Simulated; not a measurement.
Mg$_{2}$BeN$_{2}$:
```cif
data_Be2Mg4N4
_chemical_formula_sum 'Mg4 Be2 N4'
_space_group_name_H-M_alt 'I4/mmm'
_space_group_IT_number 139
_space_group_name_Hall '-I 4 2'
_cell_length_a 3.11517
_cell_length_b 3.11517
_cell_length_c 10.96897
_cell_angle_alpha 90.000
_cell_angle_beta 90.000
_cell_angle_gamma 90.000
loop_
_atom_site_label
_atom_site_type_symbol
_atom_site_symmetry_multiplicity
_atom_site_Wyckoff_symbol
_atom_site_fract_x
_atom_site_fract_y
_atom_site_fract_z
_atom_site_occupancy
Mg1 Mg 4 e 0.00000 0.00000 0.33538 1
Be1 Be 2 a 0.00000 0.00000 0.00000 1
N1 N 4 e 0.00000 0.00000 0.13903 1
```
(The calculation used a cell of 5 atoms; values per cell refer to that cell.)

Relaxed at zero pressure with the unnamed program at the r²SCAN level (PAW).

**Question.** The volume is raised by 6 % and shape and atoms relax at that volume. What pressure results, and how do the axes share the change?

**Answer.** -6.4 GPa; a 2.3 %, b 2.3 %, c 1.3 %; the energy rises by 14 meV/atom.

**Question.** The gap sampled on the k-mesh is 1.49 eV before. And after?

**Answer.** 1.30 eV.

**Question.** Give the new structure.

**Answer.** 
Space group I4/mmm (No. 139); a = 3.186 Å, b = 3.186 Å, c = 11.115 Å, α = 90.00°, β = 90.00°, γ = 90.00°

```json
[
 {"atom": "Mg", "site": "4e", "symmetry": "4mm", "x": "0.0000", "y": "0.0000", "z": "0.3343"},
 {"atom": "Be", "site": "2a", "symmetry": "4/mmm", "x": "0.0000", "y": "0.0000", "z": "0.0000"},
 {"atom": "N", "site": "4e", "symmetry": "4mm", "x": "0.0000", "y": "0.0000", "z": "0.1386"}
]
```

The phase is kept; no other phase was compared at this pressure.

The start of the workflow was typed in or built on a structure type; neither database checked (COD, Materials Project) lists it. Whether it is the stable phase at ambient conditions was not checked. The cell was relaxed with r²SCAN under the symmetry of its start; its stability against distortions is not shown here.

Potentials: the earlier of the program's two PAW sets. The files were generated under PBE; for other functionals the program regenerates the frozen cores, and for LDA and PBEsol the local potential too.
